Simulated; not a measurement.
Cu$_{3}$Pt:
```
CELL_PARAMETERS angstrom
      3.72823     0.00000     0.00000
      0.00000     3.72823     0.00000
      0.00000     0.00000     3.72823
ATOMIC_POSITIONS crystal
  Cu 0.00000 0.50000 0.50000
  Cu 0.50000 0.00000 0.50000
  Cu 0.50000 0.50000 0.00000
  Pt 0.00000 0.00000 0.00000
```

Relaxed with PBE. Special points in fractions of this cell's reciprocal vectors: Γ (0.000, 0.000, 0.000); X (0.000, 0.500, 0.000); M (0.500, 0.500, 0.000); R (0.500, 0.500, 0.500).

Q: List the band energies nearest the Fermi level at these points for the unnamed program at the PBE level (PAW).

A: In eV from the Fermi level; about four levels below and three above (degenerate sets whole), none deeper than 8.9 eV; … stands for higher levels left out; points with the same levels are listed once.

| k | below | above |
|---|---|---|
| Γ | -0.63 -0.63 -0.09 -0.09 -0.09 | 1.89 1.89 1.89 |
| X | -1.42 -1.14 -1.04 -0.13 | 6.62 6.62 7.49 7.49 |
| M | -1.44 -1.44 -0.03 -0.03 | 0.82 1.75 9.04 |
| R | -0.48 -0.48 -0.34 -0.34 -0.34 | 3.71 … |

Space group Pm-3m (Cu3Au type). The workflow started from a Materials Project entry (that database holds measured and hypothetical structures alike); the Crystallography Open Database files this formula in space group No. 221, but the cells were not matched. Its standing as an ambient phase is unchecked. Symmetry was held in the PBE relaxation; its stability against distortions is not shown here. No spin polarisation was allowed. Spin–orbit coupling is left out wherever it is not named.

Potentials: the later of the program's two PAW sets.
